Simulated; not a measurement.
Be: stiffness from a series of strains

```yaml
crystal:
  lattice:
    - [-1.25312, 1.25312, 1.25312]
    - [1.25312, -1.25312, 1.25312]
    - [1.25312, 1.25312, -1.25312]
  atoms:
    - { symbol: Be, position: [0.00000, 0.00000, 0.00000] }
```

The cell is the one relaxed in the Materials Project (mp-20), not relaxed further here; entries there can be hypothetical.

The calculation used DFT, PBEsol, all-electron LAPW, scalar-relativistic.

Numerical set-up: a Γ-centred 23×23×23 k mesh, Fermi–Dirac smearing of 0.03 eV, basis error target 0.25 meV/atom, no spin polarisation.

The strain is applied along the Cartesian axes of the cell as listed (γ is the engineering shear, twice εxy = εyz = εzx). Fractional coordinates are held (clamped ions).

σ is the change of stress from the unstrained cell, whose pressure is -2.07 GPa (positive in compression); in σ tension is positive, so slopes are stress–strain coefficients at that pressure. In a metal the k mesh adds noise.

Only quantities that a quadratic follows smoothly over the whole series are listed; rougher ones are left out.

```csv
γ,σxy (GPa)
-0.0300,-6.54
-0.0200,-4.28
0.0000,0.00
0.0100,1.97
0.0200,3.84
0.0300,5.66
```

Task: Fit the series and read off the stiffness at zero strain.

Result: Least-squares fits y = p0 + p1 x + p2 x² to the rows give σxy (GPa): p1 = 203, p2 = -480. So C44 (clamped ions) = 203 GPa.

Task: One run, at γ = -0.0100, is withheld. Predict its row.

Result: The fits give -2.10; the run gave -2.05.

Timing: 7 timed runs behind this took 5.7 to 24 s of wall time each (median 15 s), on one thread of Intel Xeon Platinum 8488C (Sapphire Rapids). Launch command: `dft run input.yaml --threads 1 --pin off --max-ram 3072MiB --backend cpu --events-out ev --progress --plain --runs-dir out`. The hosts were shared, and the program was a development build.
